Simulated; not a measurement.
An input:

Input:
```yaml
crystal:
  lattice:
    - [4.6087400858, 0.0, 0.0]
    - [-2.3043700429, 3.9912859937, 0.0]
    - [0.0, 0.0, 7.4984349447]
  atoms:
    - { symbol: Mg, position: [0.3333333333, 0.6666666667, 0.9967534244] }
    - { symbol: Mg, position: [0.6666666667, 0.3333333333, 0.4967534244] }
    - { symbol: Te, position: [0.3333333333, 0.6666666667, 0.3732465756] }
    - { symbol: Te, position: [0.6666666667, 0.3333333333, 0.8732465756] }
kpoints:
  mp_grid: { grid: [7, 7, 4] }
  band_path:
    path:
      - [[0.0, 0.0, 0.0], [0.5, 0.0, 0.0], [0.3333333333, 0.3333333333, 0.0], [0.0, 0.0, 0.0], [0.0, 0.0, 0.5], [0.5, 0.0, 0.5], [0.3333333333, 0.3333333333, 0.5], [0.0, 0.0, 0.5]]  # Γ-M-K-Γ-A-L-H-A
      - [[0.5, 0.0, 0.5], [0.5, 0.0, 0.0]]  # L-M
      - [[0.3333333333, 0.3333333333, 0.5], [0.3333333333, 0.3333333333, 0.0]]  # H-K
      - [VBM, CBM]
    npoints: 12
basis: { xc_grid: 2 }
hamiltonian:
  xc: pbe
  pseudopotentials: { paw: { folder: ./paw }, kind: paw }
scf:
  n_extra_bands: 8
  convergence: { dr2_threshold: 0.0000000001 }
  occupations: { method: fixed }
checkpoint: { write: static.run }
output:
  forces: true
  stress: true
  eigenvalues: true
  cutoff_correction: 700 eV
  dos:
    e_range: [-15.0, 12.0]
    de: 0.05
    nscf_kmesh: { grid: [11, 11, 6] }
    projected: { site_lists: { cell: [Mg, Te] } }
```

Task: How many symmetry operations and irreducible k-points will the run report?

Result: 12 operations, 24 of 196 k-points.

Task: With a cutoff of 420 eV, how many plane waves at Γ?

Result: 2731.

It took around 80 core-seconds (rough) on shared server cores.

Space group P6_3mc (wurtzite). Symmetry was held in the PBE relaxation. Spin–orbit coupling is left out wherever it is not named.

Potentials: the earlier of the program's two PAW sets.

The program is a plane-wave DFT code.
